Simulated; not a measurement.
**Phonon spectrum of Si7Ge**

Theory: DFT LDA, scalar-relativistic, plane waves, PAW. Cutoff 420 eV, 8×8×8 k-points (Γ-centred), fixed occupations. No spin polarisation. Phonons by linear response, acoustic sum rule imposed.

Equilibrium structure at this level:
```
CELL_PARAMETERS angstrom
5.42492 0.00000 0.00000
0.00000 5.42492 0.00000
0.00000 0.00000 5.42492
ATOMIC_POSITIONS crystal
Si 0.25241 0.25241 0.25241
Si 0.00000 0.50000 0.50000
Si 0.50000 0.50000 0.00000
Si 0.50000 0.00000 0.50000
Si 0.74759 0.25241 0.74759
Si 0.74759 0.74759 0.25241
Si 0.25241 0.74759 0.74759
Ge 0.00000 0.00000 0.00000
```

The run warned that the force constants aren't converged on this k mesh, so the frequencies and all that is formed from them are rough.

Force constants from linear response on a 2×2×2 q mesh.

Path: Γ–X–M–Γ–R–X | R–M. Distance along the path (Å⁻¹), then the branches (cm⁻¹, negative for imaginary):
```
0.000  0 0 0 113 113 113 139 139 139 339 339 339 403 408 408 437 437 437 457 457 457 502 502 502
0.145  34 34 57 117 117 121 144 144 147 330 336 336 396 400 404 434 434 447 458 458 458 499 499 501
0.290  64 64 107 123 123 144 158 158 166 306 325 325 374 382 405 428 428 460 460 461 461 491 491 498
0.434  89 89 124 124 138 176 176 184 187 273 312 312 355 361 406 424 424 462 463 463 474 480 480 494
0.579  100 100 122 122 148 184 184 196 222 238 305 305 346 352 405 422 422 462 466 466 473 473 482 488
0.724  103 106 124 130 147 174 183 200 223 238 302 302 350 354 404 421 424 462 468 468 470 475 482 486
0.869  107 113 127 144 147 158 181 201 228 240 293 295 359 360 400 418 431 457 462 472 472 480 481 482
1.013  108 111 136 137 140 170 183 197 240 247 280 285 368 369 392 415 439 450 454 471 475 481 482 486
1.158  108 108 132 133 141 184 184 189 253 253 267 277 374 374 386 413 446 446 447 470 476 483 483 488
1.363  98 118 132 133 150 164 177 199 224 260 276 295 359 375 393 417 441 444 461 471 473 481 483 485
1.568  74 95 128 128 140 157 163 167 196 291 296 315 363 380 399 423 440 444 463 468 471 482 487 492
1.772  40 48 81 118 121 128 145 147 158 325 327 332 391 392 403 432 439 443 458 460 462 496 497 500
1.977  0 0 0 113 113 113 139 139 139 339 339 339 403 408 408 437 437 437 457 457 457 502 502 502
2.103  26 26 52 115 115 120 140 145 145 334 336 336 401 401 403 436 439 439 457 459 459 500 501 501
2.353  69 69 121 121 133 141 174 181 181 304 304 307 379 379 397 431 439 439 458 470 470 484 492 492
2.604  87 87 116 116 128 132 171 171 256 293 293 317 378 378 391 424 442 442 466 470 481 481 486 486
2.855  84 84 91 106 106 110 116 116 309 314 314 360 392 392 392 413 450 450 454 484 486 486 490 490
3.083  83 85 88 105 107 108 111 113 312 314 315 362 392 392 394 412 450 452 453 485 486 486 490 490
3.287  89 101 110 111 126 127 141 157 280 287 305 331 377 378 395 421 440 453 458 476 482 484 486 487
3.492  96 117 117 128 150 154 171 194 238 249 297 308 360 362 400 423 428 460 466 467 476 479 480 485
3.697  100 105 122 127 148 179 183 199 223 238 303 304 348 353 405 422 422 462 466 468 472 474 482 487
3.799  82 82 82 104 104 106 106 106 316 316 316 368 394 394 394 409 452 452 452 486 486 486 491 491
3.944  87 87 90 108 110 114 115 115 310 310 310 357 391 391 392 414 451 452 452 484 486 486 489 490
4.089  96 96 109 118 120 138 138 140 293 293 294 329 384 384 389 416 449 450 450 478 484 484 484 489
4.234  105 105 128 129 131 167 167 172 269 269 275 296 377 377 387 415 448 448 448 473 478 483 483 488
4.378  108 108 132 133 141 184 184 189 253 253 267 277 374 374 386 413 446 446 447 470 476 483 483 488
```

Whether Si7Ge exists in this form wasn't checked.

Cost: 1 run of about 31 core-minutes, on Oxide Virtual Turin-like Processor (Zen 5) (shared hosts).